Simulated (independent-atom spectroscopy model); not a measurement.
**X-ray reflectivity of GaP / Cu / CeO₂ / SiC**

Model calculation of the specular X-ray reflectivity by Parratt recursion with Névot-Croce roughness and Henke factors; no beam divergence or background; θ is the grazing angle of incidence, not 2θ. Photon energy 8047.8 eV; layers from the top.

```
layer  density (g/cm³)  thickness (nm)  roughness of its top (nm)
  GaP             4.05            49.9                       0.48
   Cu             7.94              22                       0.88
 CeO₂              6.8            37.1                       0.54
  SiC             3.21       substrate                       0.46
```

(θ (°), log₁₀ R): (0.060, -0.01), (0.070, -0.01), (0.080, -0.01), (0.090, -0.01), (0.100, -0.01), (0.110, -0.01), (0.120, -0.01), (0.130, -0.01), (0.140, -0.01), (0.150, -0.02), (0.160, -0.02), (0.170, -0.02), (0.180, -0.02), (0.190, -0.02), (0.200, -0.03), (0.210, -0.03), (0.220, -0.03), (0.230, -0.04), (0.240, -0.04), (0.250, -0.05), (0.260, -0.07), (0.270, -0.10), (0.280, -0.27), (0.290, -0.64), (0.300, -0.24), (0.310, -0.47), (0.320, -0.88), (0.330, -0.29), (0.340, -0.24), (0.350, -0.36), (0.360, -0.63), (0.370, -0.46), (0.380, -0.37), (0.390, -0.53), (0.400, -1.06), (0.410, -2.53), (0.420, -2.20), (0.430, -1.90), (0.440, -1.27), (0.450, -1.10), (0.460, -1.25), (0.470, -1.62), (0.480, -2.36), (0.490, -2.12), (0.500, -1.60), (0.510, -1.58), (0.520, -1.84), (0.530, -1.94), (0.540, -2.00), (0.550, -2.49)

The reflectivity stays below one half from 0.35° on. Away from its ends the grid shows 5 minima deeper than 0.02 in log₁₀ R, and log₁₀ R is -2.5 at 0.55°.
